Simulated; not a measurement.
LaSb (rock salt, Fm-3m) under volume change, the unnamed program at the PBE level (PAW), scaled uniformly.

| V (Å³/atom) | E − E(relaxed) (meV/atom) | P (GPa) |
|---|---|---|
| 31.952 | 54.1 | 5.95 |
| 33.005 | (withheld) | (withheld) |
| 34.059 | 5.4 | 1.68 |
| 35.112 | 0.0 | 0.00 |
| 36.165 | 4.8 | -1.44 |
| 37.219 | 18.5 | -2.67 |
| 38.272 | (withheld) | (withheld) |

Task: Complete the blanks.

Result: 
- 38.272, E − E(relaxed) (meV/atom): 39.6
- 38.272, P (GPa): -3.74
- 33.005, E − E(relaxed) (meV/atom): 22.7
- 33.005, P (GPa): 3.65

Task: What does a third-order Birch–Murnaghan fit give for V₀, B₀ and B′?

Result: V₀ = 35.11 Å³/atom, B₀ = 51.8 GPa, B′ = 4.2.

The workflow started from an entry of the Crystallography Open Database (COD). Its standing as an ambient phase is unchecked. The cell was relaxed with PBE under the symmetry of its start; its stability against distortions is not shown here. Spin–orbit coupling is left out wherever it is not named.

Potentials: the later of the program's two PAW sets.
